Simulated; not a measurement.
In DFT-PBE with PAW potentials, BaFe2P2 in the tetragonal phase (I4/mmm; Ba on 2a, Fe on 4d, P on 4e) relaxes to a = 3.817 Å, c = 12.306 Å. Against the elements it lies at -0.85 eV/atom, with no fitted shifts.

Electronic character: metallic (no gap).

The first step of the workflow began from a Materials Project structure, measured or hypothetical; the Crystallography Open Database files this formula in space group No. 139, but the cells were not matched. Whether it is the stable phase at ambient conditions was not checked. The cell was relaxed with PBE under the symmetry of its start; its stability against distortions is not shown here. No spin polarisation was allowed. The references are the lowest solids computed at this level, not always the standard phases. Scalar-relativistic: spin–orbit coupling is off unless named, which matters more the heavier the elements.

Potentials: the later of the program's two PAW sets.
